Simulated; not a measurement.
## FeGe and its competing phases

Level of theory: DFT PBE, scalar-relativistic, plane waves, PAW. Settings: cutoff 420 eV, Γ-centred meshes spaced at most about 0.3 Å⁻¹, and about 0.25 Å⁻¹ or finer for metals (2π included), Gaussian smearing. Spin is collinear.

Formation energies are uncorrected and refer to the elements' standard structures at the same level.

Temperature and zero-point effects are left out. Another magnetic order may lie lower.

The competitors are the elements and 6 reference phases of this chemical system (from databases or known types: Fe13Ge3, Fe2Ge, Fe3Ge, Fe3Ge2, FeGe, FeGe2), relaxed at the same level; other known phases may be missing.

The candidate was reached from: WC type (P-6m2).

```xyz
2
Lattice="2.9915 0.0000 0.0000 -1.4958 2.5907 0.0000 0.0000 0.0000 3.4861" Properties=species:S:1:pos:R:3 pbc="T T T"
Ge    0.0000    0.0000    0.0000
Fe    1.4958    0.8636    1.7431
```

Question: Is it stable, and against what?

Answer: Not the lowest form: another structure of the same formula lies lower. Its formation energy is 0.009 eV/atom. The lowest competing phase at this composition is this:

```tsv
phase	space group	source	share of atoms	ΔE_f (eV/atom)
FeGe	P6/mmm (No. 191)	Materials Project	1.0000	-0.122
```

The candidate lies 131 meV/atom above this phase. The candidate matches no cell in the subsets of the Crystallography Open Database and the Materials Project at hand. It is metastable at best. Whether it is a true minimum wasn't tested by phonons. The Crystallography Open Database lists this formula in another space group (No. 198). It has the tungsten carbide type. It carries parallel moments up to 1.7 μB.
